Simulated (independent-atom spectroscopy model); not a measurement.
Calculated thin-foil intensities (RBEB ionisation, xraylib yields and rates) for an ideal detector. Only a fixed set of main lines is modelled (Kα, Kβ; from Sc Lℓ, Lη, Lα, Lβ1-4,6,15, Lγ1-3; from Gd Mα and Mβ, which are rough), and Siegbahn partners within 80 eV are merged at their weighted mean. Lines under 0.5 % are left out. Conditions: 200 keV beam, spectrum up to 10 keV.

Task: Every element of the compound shows at least one peak. Which elements are present, and in what ratio?

```
energy (keV)  relative intensity
       0.677               100.0
       4.289                 2.1
       4.730                0.66
       4.838                54.1
       5.263                23.9
       5.276                 3.6
       5.363                 5.5
       5.613                 8.8
       6.054                 4.0
       6.335                 2.1
```

In this model the signal per atom, relative to the largest, is 0.616 for the peak at 0.677, 1.00 for the peak at 4.838.

Result: CeF₃. Assignments: 0.677 F Kα1,2, 4.289 Ce Lℓ, 4.730 Ce Lη, 4.838 Ce Lα1,2, 5.263 Ce Lβ1, 5.276 Ce Lβ4, 5.363 Ce Lβ3, 5.613 Ce Lβ2,15, 6.054 Ce Lγ1, 6.335 Ce Lγ2,3. Intensity over signal per atom gives F 100.0/0.616 ≈ 160, Ce 54.1/1.00 ≈ 54, in the ratio 3 : 1.
